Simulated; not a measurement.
TiOs:
```yaml
crystal:
  lattice:
    - [3.09422, 0.00000, 0.00000]
    - [0.00000, 3.09422, 0.00000]
    - [0.00000, 0.00000, 3.09422]
  atoms:
    - { symbol: Os, position: [0.00000, 0.00000, 0.00000] }
    - { symbol: Ti, position: [0.50000, 0.50000, 0.50000] }
```

Relaxed with PBE. Special points in fractions of this cell's reciprocal vectors: Γ (0.000, 0.000, 0.000); X (0.000, 0.500, 0.000); M (0.500, 0.500, 0.000); R (0.500, 0.500, 0.500).

Q: List the band energies nearest the Fermi level at these points for DFT-PBE with PAW potentials.

A: In eV from the Fermi level; about four levels below and three above (degenerate sets whole), none deeper than 8.9 eV; points with the same levels are listed once.

| k | below | above |
|---|---|---|
| Γ | -5.18 -5.18 -1.32 -1.32 -1.32 | 1.83 1.83 3.59 3.59 3.59 |
| X | -1.63 -1.63 -0.86 -0.12 | 0.63 0.63 1.90 |
| M | -5.48 -5.25 -3.12 -3.12 | 0.86 0.86 1.09 |
| R | -3.64 -3.64 -3.64 -1.54 -1.54 -1.54 | 1.30 1.30 2.96 2.96 |

Space group Pm-3m (CsCl type). The workflow started from an entry of the Crystallography Open Database (COD). Its standing as an ambient phase is unchecked. The PBE relaxation kept the symmetry of its start; whether a distortion lowers the energy is not shown. No spin polarisation was allowed. Scalar-relativistic: spin–orbit coupling is off unless named, which matters more the heavier the elements.

Potentials: the later of the program's two PAW sets.
